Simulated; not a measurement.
A generated cell, not matched to a known phase here, of HPt: Cmmm (No. 65), oS4; a = 2.7186 Å, b = 4.9499 Å, c = 2.7724 Å, α = β = γ = 90.00°; H 2b (0.000, 0.500, 0.000); Pt 2d (0.500, 0.500, 0.500). Calculation: PBEsol (plane waves to 420 eV, PAW, scalar-relativistic). Element references, the lowest calculated here: Pt (Fm-3m), H (Pa-3, a generated molecular cell); gases are represented by their molecular solids.

Problem. What formation energy of this Cmmm form of HPt from the elements does PBEsol give?

Solution. 0.04 eV/atom.

Energies calculated here, no anion corrections, zero temperature, no zero-point energy; an uncalculated phase could lie lower. Values are rounded to 0.01 eV/atom. Not shown to be the ambient phase of their composition (a lower form may be missing, and a cell relaxed within its start's symmetry can be a saddle point): HPt (Cmmm). Spin-orbit coupling is missing from these energies, which matters for elements this heavy. The compounds carry no spin polarisation. The relaxed primitive cell holds an odd number of electrons. A magnetic state may lie lower.
